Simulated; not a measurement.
A decomposition energy, worked out: HfBr3

Level of theory: DFT PBE, scalar-relativistic, plane waves, PAW. All cells share a 420 eV cutoff and Γ-centred k meshes spaced at most about 0.3 Å⁻¹ (about 0.25 or finer for metals, 2π included). No spin polarisation.

Formation energies are uncorrected and refer to the elements' standard structures at the same level. The references include crystalline Br.

These are static total energies at zero pressure. Weakly bound directions are ill-defined at this level, which has no dispersion term (HfBr4 Pa-3). These runs have no spin–orbit coupling, which can matter for Hf. In HfBr3 P6/mmm an odd number of electrons in the primitive cell allows no gap without spin; a larger cell or a magnetic state could open one. A magnetic state wasn't ruled out in cells without spin, among them HfBr3 P6/mmm. The reference form of Br is held partly by dispersion forces, which this level lacks.

A trial structure of HfBr3 (reached from: random cell; relaxed: space group P6/mmm (No. 191), a = 5.107 Å, c = 5.195 Å) has a formation energy of -0.818 eV/atom. At its composition the lowest mixture among the elements and 2 reference phases computed alike (others may be missing) consists of these:

```json
{"phase": "Hf (solid)", "source": "element", "ΔE_f (eV/atom)": "-0.001"}
{"phase": "HfBr4 (Pa-3)", "source": "Materials Project", "ΔE_f (eV/atom)": "-1.379"}
```

The lowest database cell of Hf (-0.001) lies slightly below the reference, hence the non-zero entry.

Question: Write the balanced decomposition and find its energy per atom, per formula unit and per mole of formula units.

Answer: Balancing Hf and Br gives 4 HfBr3 → Hf + 3 HfBr4. The left side holds 16 atoms, and the products take 1/16 (Hf) and 15/16 (HfBr4) of them. The mixture therefore lies at 1/16 × (-0.001) + 15/16 × (-1.379) = -1.293 eV/atom. The reaction energy is -1.293 − (-0.818) = -0.475 eV/atom. Times 4 atoms that is -1.900 eV per HfBr3, and times 96.485 it is -183 kJ per mole of HfBr3. Decomposition is downhill, so the trial structure is unstable against this mixture.
